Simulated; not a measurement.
Relaxed-ion elastic tensor of LiTaO3 in space group R3c (No. 161; Li on 6a, Ta on 6a, O on 18b) in GPa (Voigt order), r²SCAN in a plane-wave PAW code; density 7.45 g/cm³, 10.51 Å³ per atom.

```
 242  53.5  84.8  -7.4   0.0   0.0
53.5   242  84.8   7.4   0.0   0.0
84.8  84.8   285   0.0   0.0   0.0
-7.4   7.4   0.0  95.5   0.0   0.0
 0.0   0.0   0.0   0.0  95.5  -7.4
 0.0   0.0   0.0   0.0  -7.4  94.0
```

Task: Is the crystal mechanically stable?

Result: Yes: the smallest eigenvalue of C is 87.3 GPa.

Task: Work out the Voigt, Reuss and Hill averages.

Result: K_V = 135, K_R = 133, K_H = 134; G_V = 93.4, G_R = 92.5, G_H = 92.9 GPa.

Task: Give Young's modulus, Poisson's ratio, Pugh's ratio and the universal anisotropy index.

Result: E = 9KG/(3K + G) = 226 GPa; ν = 0.22; K/G = 1.44 (brittle by the Pugh limit of 1.75); A_U = 5G_V/G_R + K_V/K_R − 6 = 0.07.

Task: Estimate the sound speeds and the Debye temperature.

Result: v_l = √((K + 4G/3)/ρ) = 5880 m/s, v_t = √(G/ρ) = 3530 m/s, mean 3910 m/s; Θ = (h/k)(3n/4πV)^(1/3) v_m = 531 K.

Task: Solve the Christoffel equation for the three sound speeds along x, y, z.

Result: Eigenvalues of C_ijkl n_j n_l equal ρv² (piezoelectric stiffening left out). In km/s, slowest first: x 3.42, 3.70, 5.69; y 3.55, 3.57, 5.70; z 3.58, 3.58, 6.19.

Task: How much does each axis shrink under pressure?

Result: Linear compressibilities β_i = Σ_j S_ij (j = 1 to 3): x 2.9, y 2.9, z 1.8 per TPa.

Symmetry was held in the r²SCAN relaxation; of distortions, only those at the zone centre were tested. The run is not spin-polarised. Spin–orbit coupling is left out wherever it is not named.

Potentials: the later of the program's two PAW sets.
